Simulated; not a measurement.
# Relaxation of RaTe (NiAs-type structure), step by step

Computed with an electronic-structure code (plane waves, PAW, 600 eV cutoff): PBEsol, scalar-relativistic, no spin polarisation, Γ-centred 4×4×4 mesh, 0.05 eV Gaussian smearing. The datasets are the program's generated set soft_2.

This is a trial structure: the heavier alkaline earths' oxides and chalcogenides take the rock-salt structure.

```yaml
crystal:
  lattice:
    - [5.7963715162, 0.0, 0.0]
    - [-2.8981857581, 5.0198049829, 0.0]
    - [0.0, 0.0, 8.0787228317]
  atoms:
    - { symbol: Ra, position: [0.0, 0.0, 0.0] }
    - { symbol: Ra, position: [0.0, 0.0, 0.5] }
    - { symbol: Te, position: [0.3333333333, 0.6666666667, 0.25] }
    - { symbol: Te, position: [0.6666666667, 0.3333333333, 0.75] }
basis:
  ecutwfc: 600
  ecutrho_ratio: 5
kpoints:
  mp_grid: { grid: [4, 4, 4] }
hamiltonian:
  xc: pbesol
scf:
  occupations: { method: gaussian, width: 0.05 }
output:
  forces: true
  stress: true
  eigenvalues: true
relax:
  f_tol: 0.04
  max_steps: 40
  cell: { stress_tol: 0.4, fix: [volume] }
```

Launched as:
```sh
dft run input.yaml --threads 4 --pin off --max-ram 4096MiB --backend cpu --events-out ev --progress --plain --runs-dir out
```

Positions (Å) and forces (eV/Å) at the first step:

```xyz
4
Lattice="5.796 0.000 0.000 -2.898 5.020 0.000 0.000 0.000 8.079" Properties=species:S:1:pos:R:3:forces:R:3 pbc="T T T"
Ra    0.000    0.000    0.000    0.000    0.000    0.000
Ra    0.000    0.000    4.039    0.000    0.000    0.000
Te    0.000    3.347    2.020    0.000    0.000    0.000
Te    2.898    1.673    6.059    0.000    0.000    0.000
```

Where does the relaxation end?

After 4 further evaluations the energy is 169.3 meV/atom lower and the largest force component 0.000 eV/Å; space group P6_3/mmc. The volume was held, and the pressure there is -4.1 GPa, so this isn't the equilibrium cell, whose volume is 45.9 against 58.8 Å³/atom here.
```xyz
4
Lattice="5.404 0.000 0.000 -2.702 4.680 0.000 0.000 0.000 9.294" Properties=species:S:1:pos:R:3 pbc="T T T"
Ra    0.000    0.000    0.000
Ra    0.000    0.000    4.647
Te    0.000    3.120    2.323
Te    2.702    1.560    6.970
```

The course:

| step | E − E(end) (meV/atom) | largest force component (eV/Å) | P (GPa) | a (Å) | b (Å) | c (Å) | accepted |
| --- | --- | --- | --- | --- | --- | --- | --- |
| 1 | 169.27 | 0.000 | -3.96 | 5.796 | 5.796 | 8.079 | yes |
| 2 | 74.67 | 0.000 | -3.98 | 5.658 | 5.658 | 8.477 | yes |
| 3 | 18.74 | 0.000 | -4.03 | 5.527 | 5.527 | 8.885 | yes |
| 4 | 0.02 | 0.000 | -4.10 | 5.404 | 5.404 | 9.294 | yes |
| 5 | 0.00 | 0.000 | -4.10 | 5.404 | 5.404 | 9.294 | yes |

Late in the path the plane-wave basis is renewed for the changed cell, which shifts energy and pressure at the same geometry (Pulay error), so rows before the renewal hold an offset.

Step 4 in full:

```xyz
4
Lattice="5.404 0.000 0.000 -2.702 4.680 0.000 0.000 0.000 9.294" Properties=species:S:1:pos:R:3:forces:R:3 pbc="T T T"
Ra    0.000    0.000    0.000    0.000    0.000    0.000
Ra    0.000    0.000    4.647    0.000    0.000    0.000
Te    0.000    3.120    2.323    0.000    0.000    0.000
Te    2.702    1.560    6.970    0.000    0.000    0.000
```

 Spin–orbit coupling, which matters for such heavy elements, is left out.

Wall time of the runs with 4 atoms in the input: PBEsol fixed-volume relaxation, 45 s; PBEsol single point, 57 s. They ran on 4 threads (processor not recorded). The times give a sense of scale, and aren't a controlled comparison. The program was a development build.
